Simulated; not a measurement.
PbS:
```xyz
4
Lattice="2.0560 -5.8132 0.0000 2.0560 5.8132 0.0000 0.0000 0.0000 4.2675" Properties=species:S:1:pos:R:3 pbc="T T T"
Pb     2.0560    -4.3395     3.2006
Pb     2.0560     4.3395     1.0669
S      2.0560    -1.6359     3.2006
S      2.0560     1.6359     1.0669
```

Relaxed with PBE+D3(BJ). Special points in fractions of this cell's reciprocal vectors: Γ (0.000, 0.000, 0.000); Y (-0.500, 0.500, 0.000); C0 (-0.281, 0.719, 0.000); Σ0 (0.281, 0.281, 0.000); Z (0.000, 0.000, 0.500); A0 (0.281, 0.281, 0.500); E0 (-0.281, 0.719, 0.500); T (-0.500, 0.500, 0.500); S (0.000, 0.500, 0.000); R (0.000, 0.500, 0.500).

Question: List the band energies nearest the valence-band maximum at these points for PBE+D3(BJ) in a plane-wave PAW code.

Answer: In eV from the valence-band maximum; about four levels below and three above (degenerate sets whole), none deeper than 8.9 eV; points with the same levels are listed once.

| k | below | above |
|---|---|---|
| Γ | -2.46 -1.90 -1.65 -0.71 | 4.47 4.60 4.87 |
| Y | -2.19 -1.82 -1.44 -0.68 | 1.12 4.32 4.64 |
| C0 | -1.45 -1.39 -0.74 -0.39 | 1.49 1.68 1.78 |
| Z | -1.24 -1.24 -0.14 -0.14 | 1.68 1.68 2.65 2.65 |
| A0 | -2.97 -2.97 -1.58 -1.58 | 3.08 3.08 5.73 5.73 |
| T | -1.24 -1.24 -0.59 -0.59 | 1.58 1.58 3.17 3.17 |
| S | -1.56 -1.30 -0.52 -0.42 | 1.67 1.69 1.92 |
| R | -3.45 -3.45 -1.53 -1.53 | 3.25 3.25 5.35 5.35 |

Space group Cmcm. The workflow started from a Materials Project entry (that database holds measured and hypothetical structures alike); the Crystallography Open Database copy checked does not list it. It is not the phase usual at ambient conditions (space group No. 225). The PBE+D3(BJ) relaxation kept the symmetry of its start; of distortions, only those at the zone centre were tested. Spin–orbit coupling is left out wherever it is not named.

Potentials: the later of the program's two PAW sets.
